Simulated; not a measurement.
# MgPa3 in the antiAuCu3 structure

Method: PBEsol, scalar-relativistic; collinear spin; PAW, 420 eV, 8×8×8 k-mesh, Gaussian smearing of 0.05 eV; PAW files: the program's generated set soft_2.

```
Pa Mg
1.0
     4.52269    0.00000    0.00000
     0.00000    4.52269    0.00000
     0.00000    0.00000    4.52269
Pa Mg
3 1
Direct
  0.00000 0.50000 0.50000
  0.50000 0.50000 0.00000
  0.50000 0.00000 0.50000
  0.00000 0.00000 0.00000
```

The structure was built from a prototype; whether the compound forms in it isn't claimed.

Magnetic state: non-magnetic, site spin moments none.

The cell above was scaled in volume, its shape and atoms being fixed by the lattice's symmetry. Energies are counted from the cell above.

| V (Å³/atom) | ΔE (meV/atom) | P (GPa) |
| --- | --- | --- |
| 22.20 | 10.7 | 3.8 |
| 22.67 | 2.6 | 1.8 |
| 23.13 | 0.0 | 0.0 |
| 23.59 | ? | ? |
| 24.05 | 9.5 | -3.2 |

(1) Fill in the withheld row.

(2) What do the points give for the equilibrium volume, the bulk modulus and its pressure derivative (third-order Birch–Murnaghan)?

Answers:

(1) ΔE (meV/atom): 2.5, P (GPa): -1.7.

(2) V0 = 23.13 Å³/atom, B0 = 87 GPa, B0′ = 3.7.

B0·V0 = 87.5 GPa × 23.13 Å³ = 12.63 eV/atom sets the scale: near the minimum ΔE ≈ ½ B0 V0 x², with x = V/V0 − 1, and a pressure of 0.9 GPa squeezes the volume by about 1 %. At the ends of the curve: x = −4.0 % predicts 10.1 meV/atom and the run gives 10.7; x = +4.0 % predicts 10.1 meV/atom and the run gives 9.5. The lopsidedness is anharmonic: atoms resist being pushed together more than being pulled apart.

These numbers lack spin–orbit coupling. The starting moments died out; a magnetic state reached from other starts isn't excluded. The run is a metal.

Timing: 5 of the runs behind this (inputs of 4 atoms) took 11 to 25 s of wall time each (median 14 s), on 4 threads (processor not recorded). The program was a development build.
